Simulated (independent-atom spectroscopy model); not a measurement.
Monte Carlo simulation with 6000 electron tracks, free-atom Dirac elastic cross sections and the Joy-Luo stopping power; no straggling, secondaries or channelling. Densities come from database cells, mostly DFT-relaxed, and some compounds are hypothetical. Beam energy 15 keV, normal incidence.

**Question.** Which material comes closest to a target of 1500 for depth holding 99 % of tracks (nm)?
A. Ca₄Ni₄Ge₃ (4.734 g/cm³)
B. ScBe₅ (2.375 g/cm³)
C. CeSiIr (9.613 g/cm³)
D. Cs₂NaYBr₆ (3.941 g/cm³)
E. Na₂In (3.049 g/cm³)
F. TaAsO₄ (6.416 g/cm³)

**Answer.** D. The values are CeSiIr 650; TaAsO₄ 960; Ca₄Ni₄Ge₃ 1200; Cs₂NaYBr₆ 1500; Na₂In 1900; ScBe₅ 2300.

Cost: 6 timed runs behind this (inputs of 6 to 24 atoms) took 1 to 3.6 s of wall time each (median 1.6 s), on one thread of Intel Xeon at 2.6 GHz (Ice Lake). The hosts were shared with other jobs.
